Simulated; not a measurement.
Input file for the program:

Input:
```yaml
crystal:
  lattice:
    - [0.0, 2.6260078045, 2.6260078045]
    - [2.6260078045, 0.0, 2.6260078045]
    - [2.6260078045, 2.6260078045, 0.0]
  atoms:
    - { symbol: La, position: [0.5, 0.5, 0.5] }
    - { symbol: N, position: [0.0, 0.0, 0.0] }
kpoints:
  mp_grid: { grid: [28, 28, 28] }
hamiltonian:
  xc: pbesol
  pseudopotentials: { paw: { folder: ./paw }, kind: paw }
scf:
  occupations: { method: fermi_dirac, width: 0.1 }
elastic: { mode: relaxed_ion, stencil: two_point, amplitude: 0.005, f_tol: 0.0005 }
```

Output (shortened):

```
Pseudopotential: La, paw, valence charge 11
Pseudopotential: N, paw, valence charge 5
Functional definition: PBEsol
Crystal: 2 atoms, lattice volume = 36.217 Å³
Basis set: ecut = 420 eV, 725 PW (Γ), exchange–correlation on 50×50×50 points (8 copies of the dense FFT grid, shifted against one another)
Bands: 12, of which v1, the nominal top of the filled ones, is band 8 counted from 1 (7 counted from 0)
Symmetry: 48 space group operations
Space group: Fm-3m (ITA 225), of the structure as read, at distance tolerance 3.3e-5 Å
k-points: 624 of 21952
SCF iter   1: F=—  HF=-6542.712446 eV  |F-HF|=—  |Δ(HF+E_count)|=         —  Δρ=3.29e-2  dr2=3.55e-1  ethr=3.10e-3  ⟨swp⟩=3.5  Hψ=35121  notcnv=0
preconditioner: auto → none
SCF iter   2: F=—  HF=-6542.688830 eV  |F-HF|=—  |Δ(HF+E_count)|=   2.36e-2  Δρ=2.20e-2  dr2=1.39e-1  ethr=2.22e-3  ⟨swp⟩=2.0  Hψ=13797  notcnv=0
SCF iter   3: F=—  HF=-6542.716625 eV  |F-HF|=—  |Δ(HF+E_count)|=   2.78e-2  Δρ=2.08e-2  dr2=2.15e-1  ethr=8.68e-4  ⟨swp⟩=2.3  Hψ=12689  notcnv=0
SCF iter   4: F=—  HF=-6542.677501 eV  |F-HF|=—  |Δ(HF+E_count)|=   3.91e-2  Δρ=2.19e-3  dr2=1.31e-3  ethr=8.68e-4  ⟨swp⟩=2.0  Hψ=12502  notcnv=0
SCF iter   5: F=—  HF=-6542.678289 eV  |F-HF|=—  |Δ(HF+E_count)|=   7.88e-4  Δρ=2.15e-4  dr2=9.10e-6  ethr=8.20e-6  ⟨swp⟩=2.5  Hψ=10784  notcnv=0
SCF iter   6: F=—  HF=-6542.678290 eV  |F-HF|=—  |Δ(HF+E_count)|=   1.01e-6  Δρ=3.62e-5  dr2=1.54e-7  ethr=5.69e-8  ⟨swp⟩=2.1  Hψ=12565  notcnv=0
SCF iter   7: F=—  HF=-6542.678291 eV  |F-HF|=—  |Δ(HF+E_count)|=   1.52e-7  Δρ=9.36e-6  dr2=2.74e-8  ethr=9.63e-10  ⟨swp⟩=2.1  Hψ=12545  notcnv=0
SCF iter   8: F=—  HF=-6542.678291 eV  |F-HF|=—  |Δ(HF+E_count)|=   3.53e-9  Δρ=9.95e-7  dr2=3.86e-10  ethr=1.71e-10  ⟨swp⟩=3.0  Hψ=12836  notcnv=0
SCF iter  10: F=-6542.678291 eV  HF=-6542.678291 eV  |F-HF|=9.09e-13  |Δ(HF+E_count)|=  9.09e-13  Δρ=8.29e-9  dr2=1.89e-14  ethr=1.00e-12  ⟨swp⟩=5.5  Hψ=30141  notcnv=0
the search or the solves at the SCF's close seem to have found levels that the self-consistency loop had missed (the run counts 5) …
SCF 1 converged in 10 iterations: F = -6542.678291 eV  dr2 = 1.89e-14
Crystal: 2 atoms, lattice volume = 36.036 Å³
Symmetry: 16 space group operations
k-points: 1639 of 21952
iter 1 solved again at ethr=1.13e-6 eV; its pass at ethr=3.10e-3 eV (dr2=1.81e-4 eV) is discarded
SCF iter   1: F=—  HF=-6542.677919 eV  |F-HF|=—  |Δ(HF+E_count)|=         —  Δρ=8.28e-4  dr2=2.04e-4  ethr=1.13e-6  ⟨swp⟩=2.0  Hψ=193114  notcnv=0
preconditioner: auto → none
SCF iter   2: F=—  HF=-6542.677870 eV  |F-HF|=—  |Δ(HF+E_count)|=   4.93e-5  Δρ=2.74e-4  dr2=1.60e-5  ethr=1.13e-6  ⟨swp⟩=2.0  Hψ=25475  notcnv=0
SCF iter   3: F=—  HF=-6542.677861 eV  |F-HF|=—  |Δ(HF+E_count)|=   8.82e-6  Δρ=9.56e-5  dr2=1.94e-6  ethr=1.00e-7  ⟨swp⟩=2.1  Hψ=24593  notcnv=0
SCF iter   4: F=—  HF=-6542.677861 eV  |F-HF|=—  |Δ(HF+E_count)|=   4.04e-8  Δρ=1.13e-5  dr2=1.70e-8  ethr=1.21e-8  ⟨swp⟩=2.3  Hψ=27018  notcnv=0
SCF iter   5: F=—  HF=-6542.677861 eV  |F-HF|=—  |Δ(HF+E_count)|=   4.95e-9  Δρ=1.32e-6  dr2=2.48e-10  ethr=1.06e-10  ⟨swp⟩=2.3  Hψ=31782  notcnv=0
SCF iter   6: F=—  HF=-6542.677861 eV  |F-HF|=—  |Δ(HF+E_count)|=  1.20e-10  Δρ=1.83e-7  dr2=1.01e-11  ethr=1.55e-12  ⟨swp⟩=2.5  Hψ=32598  notcnv=0
SCF iter   7: F=—  HF=-6542.677861 eV  |F-HF|=—  |Δ(HF+E_count)|=  7.28e-12  Δρ=4.69e-8  dr2=6.21e-13  ethr=6.32e-14 (applied; sched 1.00e-12)  ⟨swp⟩=2.1  Hψ=32644  notcnv=0
SCF iter   8: F=-6542.677861 eV  HF=-6542.677861 eV  |F-HF|=1.82e-12  |Δ(HF+E_count)|=  1.82e-12  Δρ=4.24e-9  dr2=4.99e-15  ethr=1.00e-12  ⟨swp⟩=4.1  Hψ=65931  notcnv=0
SCF 2 converged in 8 iterations: F = -6542.677861 eV  dr2 = 4.99e-15
Crystal: 2 atoms, lattice volume = 36.399 Å³
iter 1 solved again at ethr=1.32e-9 eV; its pass at ethr=3.10e-3 eV (dr2=2.11e-7 eV) is discarded
SCF iter   1: F=—  HF=-6542.677495 eV  |F-HF|=—  |Δ(HF+E_count)|=         —  Δρ=1.00e-4  dr2=2.14e-7  ethr=1.32e-9  ⟨swp⟩=2.3  Hψ=189856  notcnv=0
preconditioner: auto → none
SCF iter   2: F=—  HF=-6542.677495 eV  |F-HF|=—  |Δ(HF+E_count)|=   3.04e-7  Δρ=4.91e-5  dr2=2.83e-8  ethr=1.32e-9  ⟨swp⟩=2.3  Hψ=26709  notcnv=0
SCF iter   3: F=—  HF=-6542.677497 eV  |F-HF|=—  |Δ(HF+E_count)|=   1.72e-6  Δρ=1.36e-5  dr2=5.16e-9  ethr=1.77e-10  ⟨swp⟩=2.4  Hψ=25471  notcnv=0
SCF iter   4: F=—  HF=-6542.677497 eV  |F-HF|=—  |Δ(HF+E_count)|=   1.35e-7  Δρ=2.16e-6  dr2=1.11e-10  ethr=3.22e-11  ⟨swp⟩=2.0  Hψ=24853  notcnv=0
SCF iter   5: F=—  HF=-6542.677497 eV  |F-HF|=—  |Δ(HF+E_count)|=   3.57e-9  Δρ=2.23e-7  dr2=1.34e-12  ethr=6.91e-13 (applied; sched 1.00e-12)  ⟨swp⟩=2.0  Hψ=25979  notcnv=0
SCF iter   6: F=-6542.677497 eV  HF=-6542.677497 eV  |F-HF|=9.09e-13  |Δ(HF+E_count)|=  3.91e-11  Δρ=1.45e-8  dr2=2.22e-14  ethr=1.00e-12  ⟨swp⟩=4.6  Hψ=67565  notcnv=0
SCF 3 converged in 6 iterations: F = -6542.677497 eV  dr2 = 2.22e-14
Crystal: 2 atoms, lattice volume = 36.217 Å³
Symmetry: 8 space group operations
k-points: 3060 of 21952
iter 1 solved again at ethr=7.99e-8 eV; its pass at ethr=3.10e-3 eV (dr2=1.28e-5 eV) is discarded
SCF iter   1: F=—  HF=-6542.678100 eV  |F-HF|=—  |Δ(HF+E_count)|=         —  Δρ=2.16e-4  dr2=1.00e-5  ethr=7.99e-8  ⟨swp⟩=2.0  Hψ=362729  notcnv=0
preconditioner: auto → none
SCF iter   2: F=—  HF=-6542.678095 eV  |F-HF|=—  |Δ(HF+E_count)|=   5.22e-6  Δρ=9.32e-5  dr2=1.55e-6  ethr=6.26e-8  ⟨swp⟩=2.0  Hψ=58783  notcnv=0
SCF iter   3: F=—  HF=-6542.678095 eV  |F-HF|=—  |Δ(HF+E_count)|=   4.60e-7  Δρ=1.61e-5  dr2=4.34e-8  ethr=9.72e-9  ⟨swp⟩=2.3  Hψ=60436  notcnv=0
SCF iter   4: F=—  HF=-6542.678095 eV  |F-HF|=—  |Δ(HF+E_count)|=   2.93e-8  Δρ=2.78e-6  dr2=3.47e-9  ethr=2.72e-10  ⟨swp⟩=2.5  Hψ=53428  notcnv=0
SCF iter   5: F=—  HF=-6542.678095 eV  |F-HF|=—  |Δ(HF+E_count)|=  5.82e-10  Δρ=3.88e-7  dr2=1.82e-11  ethr=2.17e-11  ⟨swp⟩=2.0  Hψ=46594  notcnv=0
SCF iter   6: F=—  HF=-6542.678095 eV  |F-HF|=—  |Δ(HF+E_count)|=  2.27e-11  Δρ=6.96e-8  dr2=6.03e-13  ethr=1.14e-13 (applied; sched 1.00e-12)  ⟨swp⟩=2.3  Hψ=60484  notcnv=0
SCF iter   7: F=-6542.678095 eV  HF=-6542.678095 eV  |F-HF|=0.00e0  |Δ(HF+E_count)|=  1.82e-12  Δρ=3.00e-9  dr2=1.44e-15  ethr=1.00e-12  ⟨swp⟩=4.2  Hψ=123329  notcnv=0
SCF 4 converged in 7 iterations: F = -6542.678095 eV  dr2 = 1.44e-15
Crystal: 2 atoms, lattice volume = 36.217 Å³
iter 1 solved again at ethr=3.09e-10 eV; its pass at ethr=3.10e-3 eV (dr2=4.95e-8 eV) is discarded
SCF iter   1: F=—  HF=-6542.678097 eV  |F-HF|=—  |Δ(HF+E_count)|=         —  Δρ=6.47e-5  dr2=4.74e-8  ethr=3.09e-10  ⟨swp⟩=2.6  Hψ=357935  notcnv=0
preconditioner: auto → none
SCF iter   2: F=—  HF=-6542.678094 eV  |F-HF|=—  |Δ(HF+E_count)|=   2.38e-6  Δρ=3.23e-5  dr2=8.41e-9  ethr=2.96e-10  ⟨swp⟩=2.0  Hψ=48529  notcnv=0
SCF iter   3: F=—  HF=-6542.678095 eV  |F-HF|=—  |Δ(HF+E_count)|=   7.99e-7  Δρ=6.29e-6  dr2=1.78e-9  ethr=5.26e-11  ⟨swp⟩=2.3  Hψ=47576  notcnv=0
SCF iter   4: F=—  HF=-6542.678095 eV  |F-HF|=—  |Δ(HF+E_count)|=   2.87e-8  Δρ=2.58e-7  dr2=6.91e-12  ethr=1.12e-11  ⟨swp⟩=2.0  Hψ=46219  notcnv=0
SCF iter   5: F=-6542.678095 eV  HF=-6542.678095 eV  |F-HF|=3.64e-12  |Δ(HF+E_count)|=  4.18e-11  Δρ=2.20e-8  dr2=3.59e-14  ethr=1.00e-12  ⟨swp⟩=3.6  Hψ=154613  notcnv=0
SCF 5 converged in 5 iterations: F = -6542.678095 eV  dr2 = 3.59e-14
SCF converged after 10 iterations
Free energy (F): -6542.678291 eV
Harris-Foulkes:  -6542.678291 eV  (|F-HF|=9.09e-13)
Internal energy: -6542.668482 eV  (E = F + TS)
E sigma→0 (E₀):  -6542.673386 eV
Entropy (-TS):   -0.009808 eV (-4.904 meV/atom)
Fermi energy:    11.963920 eV
--- Per-component energies (eV) ---
  E_band       = 8.255941
  E_kinetic    = 312.899429
  E_local      = -375.975914  (includes V_loc(G=0)·N_el)
  E_nonlocal   = 124.430350
  E_hartree    = 130.884180
  E_xc         = -201.442215
  E_vxc        = -220.519020  (∫ρ·V_xc dr)
  E_paw        = -5451.689867  (= ΣΔE_a)
  E_vpaw       = -94.348013  (= ΣTr[D̂ρ^β])
  E_aug_tail   = 0.000747  (compensation charges beyond the density's cutoff)
  E_ewald      = -1081.972327
  E_core_change = 0.197135  (= ΣΔE_core)
  E_smearing   = -0.009808  (= −TS)
  E_closure    = 0.000000  (closes the sum)
  Σ components = -6542.678291   (vs F -6542.678291, Δ=0.00e0)
  [band-id]    e_kinetic+e_local+e_nonlocal+2·e_hartree+e_vxc+e_vpaw+e_augmentation_tail = 8.255939   (vs E_band 8.255941, Δ=-2.70e-6)
--- Forces (eV/Å), atoms counted from 1 ---
  atom   1  La     0.00000000     0.00000000     0.00000000
  atom   2  N      0.00000000     0.00000000     0.00000000
  max |Σ_I F_I| component: 0.0 eV/Å
--- Stress (GPa, compression-positive) ---
       -0.168863       0.000000       0.000000
        0.000000      -0.168863       0.000000
        0.000000       0.000000      -0.168863
  P = ⅓ Tr σ = -0.1689 GPa (-1.689 kbar)
--- Band table (eV; the first three rows and the last of 624) ---
  k-point 0: bands = ["-19.2545", "-2.2191", "-2.2191", "-2.2191", "-0.0401", "11.3608", "11.3608", "11.3608", "14.6158", "14.6158", "14.6158", "14.8996"]
  k-point 1: bands = ["-19.2514", "-2.2776", "-2.2209", "-2.2209", "0.0135", "11.3087", "11.3309", "11.3309", "14.5039", "14.6335", "14.6335", "15.0252"]
  k-point 2: bands = ["-19.2420", "-2.4360", "-2.2264", "-2.2264", "0.1573", "11.1612", "11.2451", "11.2451", "14.3414", "14.6850", "14.6850", "15.2283"]
  k-point 623: bands = ["-18.9082", "-3.3626", "-3.3626", "-3.3448", "0.7918", "9.9148", "11.4517", "11.4517", "14.4038", "14.4038", "15.7255", "15.7255"]
--- Elastic constants: 2 strain directions × 2 members + reference (group order 48) ---
  dense FFT box of the reference and of every strained cell: 25×25×25
  strains applied: 11, 23; error gains: componentwise 1.00 (the most a stress slope's error grows in a printed constant), spectral 1.73 (1 for all six strains …
  C = ∂σ_k/∂η_j (tension-positive GPa; Voigt order 11 22 33 23 13 12):
       217.263     83.973     83.973      0.000      0.000      0.000
        83.973    217.263     83.973      0.000      0.000      0.000
        83.973     83.973    217.263      0.000      0.000      0.000
         0.000      0.000      0.000     69.475      0.000      0.000
         0.000      0.000      0.000      0.000     69.475      0.000
         0.000      0.000      0.000      0.000      0.000     69.475
  reference stress σ⁰ (GPa):      0.169      0.169      0.169      0.000      0.000      0.000
  C* (energy form; C + prestress term) asymmetry max|C*_kj − C*_jk| = 1.421e-14 GPa — a small one proves nothing (zero by symmetry where the batch's group is …
  moduli (Voigt/Reuss/Hill, GPa): K = 128.40/128.40/128.40   G = 68.34/68.31/68.33   E = 174.10   ν = 0.274
  mechanically stable: yes (min eigenvalue of sym C = 69.47 GPa)
  where every solve meets its electron count the energy-path curvature estimates C_jj along a normal strain and C_jj − ¼(σ⁰_aa + σ⁰_bb) along a shear (ab), of …
  strain η (Voigt 11):  stress-route row diagonal C_11 = 217.26 GPa, energy-path curvature d²(F+E_count+ΔE)/dδ²/Ω₀ = 217.24 GPa
         δ    σ_11 (GPa)             F (eV)   n_scf  n_hpsi   n_pw
    -5.000e-3      -0.9399       -6542.6778608       8  467399    725   relax 0 steps, max|allowed force component| 0.0 eV/Å
     5.000e-3       1.2327       -6542.6774968       6  394843    725   relax 0 steps, max|allowed force component| 0.0 eV/Å
  strain η (Voigt 23):  stress-route row diagonal C_44 = 69.47 GPa, energy-path curvature d²(F+E_count+ΔE)/dδ²/Ω₀ = 69.37 GPa
         δ    σ_23 (GPa)             F (eV)   n_scf  n_hpsi   n_pw
    -5.000e-3      -0.3474       -6542.6780952       7  829809    725   relax 0 steps, max|allowed force component| 0.0 eV/Å
     5.000e-3       0.3474       -6542.6780952       5  718870    725   relax 0 steps, max|allowed force component| 0.0 eV/Å
```

Cost: very roughly 4 core-minutes on shared cores.

The start of the workflow was typed in or built on a structure type; the Crystallography Open Database files this formula in space group No. 225, but the cells were not matched. Whether it is the stable phase at ambient conditions was not checked. The cell was relaxed with PBEsol under the symmetry of its start. At this level the phase is dynamically unstable (imaginary phonons). As this level gives no gap, shear constants depend on the k-mesh and smearing (Fermi–Dirac, 0.1 eV here). Scalar-relativistic: spin–orbit coupling is off unless named, which matters more the heavier the elements.

Potentials: the earlier of the program's two PAW sets. The files were generated under PBE; for other functionals the program regenerates the frozen cores, and for LDA and PBEsol the local potential too.

The program is a plane-wave DFT code.
